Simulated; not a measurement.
Mg2Ge:
```cif
data_GeMg2
_chemical_formula_sum 'Ge1 Mg2'
_space_group_name_H-M_alt 'P 1'
_space_group_IT_number 1
_cell_length_a 4.50211
_cell_length_b 4.50211
_cell_length_c 4.50211
_cell_angle_alpha 60.000
_cell_angle_beta 60.000
_cell_angle_gamma 60.000
loop_
_space_group_symop_operation_xyz
  'x, y, z'
loop_
_atom_site_label
_atom_site_type_symbol
_atom_site_fract_x
_atom_site_fract_y
_atom_site_fract_z
_atom_site_occupancy
Ge1 Ge 0.00000 0.00000 0.00000 1
Mg1 Mg 0.25000 0.25000 0.25000 1
Mg2 Mg 0.75000 0.75000 0.75000 1
```

Relaxed with r²SCAN. 

**Question.** HSE06 on this cell (PAW) gives a gap of 0.51 eV. What does r²SCAN give?

**Answer.** 0.44 eV.

Cost on shared cores: the r²SCAN run (SCF on a 8×8×8 mesh, then bands and DOS) very roughly 40 core-seconds, the HSE06 run (SCF on 6×6×6, then a few points) roughly 2.4 core-minutes; the tasks are unlike.

Space group Fm-3m (anti-fluorite). The cell was relaxed with r²SCAN under the symmetry of its start; of distortions, only those at the zone centre were tested. Spin–orbit coupling is left out wherever it is not named.

Potentials: the later of the program's two PAW sets.

The program is a plane-wave DFT code.
